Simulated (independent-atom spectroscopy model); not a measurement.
Ca₂Bi: ion backscattering

Material: Ca₂Bi, density 5.212 g/cm³ (from a cell in the Crystallography Open Database). Calculated for a thin film: kinematic factor at the mean atomic weight, Rutherford cross section in the laboratory frame with L'Ecuyer screening, area = atoms × cross section. Energy loss, isotope splitting and nuclear resonances are left out, resolution is ideal, and atoms about as light as the ion give no peak.

Conditions: 2 MeV ⁴He ions, scattering angle 170°.

```tsv
energy (keV)	assignment	relative intensity	kinematic factor	cross section (b/sr)
1344	Ca	11.6	0.6718	0.515
1854	Bi	100.0	0.9268	8.89
```
